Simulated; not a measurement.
## The W–I system

The calculation used an electronic-structure code, DFT PBE, scalar-relativistic, plane waves, PAW. Settings: cutoff 420 eV, Γ-centred meshes spaced at most about 0.3 Å⁻¹, and about 0.25 Å⁻¹ or finer for metals (2π included), Gaussian smearing. No spin polarisation.

Energies over the elements count from the elements' standard structures at the same level, with no fitted energy shifts.

Temperature and zero-point effects are left out. Weakly bound directions are ill-defined at this level, which has no dispersion term (WI2 Cmce, WI6 Fm-3m). These runs have no spin–orbit coupling, which can matter for I and W. Kohn–Sham gaps at this level usually fall short of measured ones. The missing spin–orbit coupling can work the other way here. In W2I P6/mmm, WI R-3m, W2I3 P-3m1, WI3 P6/mmm an odd number of electrons in the primitive cell allows no gap without spin; a larger cell or a magnetic state could open one. A magnetic state wasn't ruled out in cells without spin, among them W2I P6/mmm, WI R-3m, W2I3 P-3m1, WI3 P6/mmm. The reference form of I is held partly by dispersion forces, which this level lacks.

Database cells and invented structures were relaxed alike (other known phases may be missing); the table has the lowest at each composition. Materials Project cells can be hypothetical.

```csv
phase,lowest structure,reached from,V (Å³/atom),ΔE_f (eV/atom),above hull (eV/atom),gap on mesh (eV)
W3I,P6_3/mmc (No. 194),Ni3Sn (D0_19) type (P6_3/mmc),21.3,1.326,1.403,0.00
W2I,P6/mmm (No. 191),Li2Pt type (P6/mmm),20.0,1.713,1.815,0.00
W3I2,P-3m1 (No. 164),A-type sesquioxide type (P-3m1),20.1,2.033,2.156,0.00
WI,R-3m (No. 166),CuPt (L1_1) type (R-3m),20.1,1.523,1.676,0.00
W2I3,P-3m1 (No. 164),A-type sesquioxide type (P-3m1),26.4,1.606,1.790,0.00
WI2,Cmce (No. 64),a Materials Project cell,40.6,-0.204,0.000,1.99
WI3,P6/mmm (No. 191),Li3N type (P6/mmm),34.0,0.793,0.946,0.00
WI6,Fm-3m (No. 225),ordered vacancies on the cation sites of rhenium trioxide,55.3,-0.012,0.075,0.18
```

On the hull of the phases computed: WI2.

WI6 in this cell would release 75 meV/atom by parting into 57.1 % I + 42.9 % WI2 (shares of atoms). WI3 in this cell would release 0.95 eV/atom by parting into 25.0 % I + 75.0 % WI2 (shares of atoms). W3I in this cell would release 1.40 eV/atom by parting into 62.5 % W + 37.5 % WI2 (shares of atoms). Some structure types and database cells were kept out of the candidates from the start, so a known form may be missing.
